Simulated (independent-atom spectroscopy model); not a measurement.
Model calculation of the angle-resolved photoelectron peak ratio of a uniform film on a substrate, with effective attenuation lengths from TPP-2M inelastic mean free paths (nominal band gaps) corrected for elastic scattering by the single-scattering albedo, Dirac-Hartree-Slater cross sections, magic-angle geometry in the dipole approximation. Angles are from the surface normal. Film V (5.79 g/cm³) on SrTiO₃ (5.12 g/cm³), photon energy 5414.7 eV, peaks V 2s (film) and Ti 1s (substrate).

Attenuation lengths: 6.16 nm for the film peak in the film, 0.794 nm for the substrate peak in the film and 0.856 nm in the substrate.

Q: The model is R = R∞·[1 − exp(−d/(L_f cos θ))]/exp(−d/(L_s cos θ)), with L_f and L_s the lengths of the film and substrate peaks in the film, and R∞ = 2.253 the ratio of the two bulk signals. How thick is the film?

```csv
emission angle (°),film/substrate ratio
0,0.186
10,0.190
20,0.203
30,0.228
40,0.274
45,0.310
50,0.361
55,0.436
```

A: d = 0.34 nm. At normal emission 1 − exp(−d/L_f) = 0.0537 and exp(−d/L_s) = 0.652, which gives R ≈ 0.186.
